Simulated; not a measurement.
AlN:
```yaml
crystal:
  lattice:
    - [3.11361, 0.00000, 0.00000]
    - [-1.55680, 2.69646, 0.00000]
    - [0.00000, 0.00000, 4.98342]
  atoms:
    - { symbol: Al, position: [0.66667, 0.33333, 0.49902] }
    - { symbol: Al, position: [0.33333, 0.66667, 0.99902] }
    - { symbol: N, position: [0.66667, 0.33333, 0.88098] }
    - { symbol: N, position: [0.33333, 0.66667, 0.38098] }
```

Relaxed with PBEsol. Special points in fractions of this cell's reciprocal vectors: Γ (0.000, 0.000, 0.000); M (0.500, 0.000, 0.000); K (0.333, 0.333, 0.000); A (0.000, 0.000, 0.500); L (0.500, 0.000, 0.500); H (0.333, 0.333, 0.500).

### Question
List the band energies nearest the valence-band maximum at these points for PBEsol in a plane-wave PAW code.

### Answer
In eV from the valence-band maximum; about four levels below and three above (degenerate sets whole), none deeper than 8.9 eV; points with the same levels are listed once.

| k | below | above |
|---|---|---|
| Γ | -0.88 -0.88 -0.22 -0.22 0.00 | 4.10 6.54 10.49 |
| M | -3.37 -2.11 -1.80 -0.70 | 5.67 5.67 8.06 |
| K | -3.81 -3.81 -2.48 -2.41 -2.41 | 4.89 8.21 9.54 9.54 |
| A | -0.56 -0.56 -0.56 -0.56 | 6.36 6.36 10.20 10.20 |
| L | -1.48 -1.48 -1.38 -1.38 | 5.17 5.17 9.12 9.12 |
| H | -3.91 -3.91 -0.80 -0.80 | 7.28 7.28 7.70 7.70 |

Space group P6_3mc (wurtzite). Symmetry was held in the PBEsol relaxation.

Potentials: the earlier of the program's two PAW sets. The files were generated under PBE; for other functionals the program regenerates the frozen cores, and for LDA and PBEsol the local potential too.
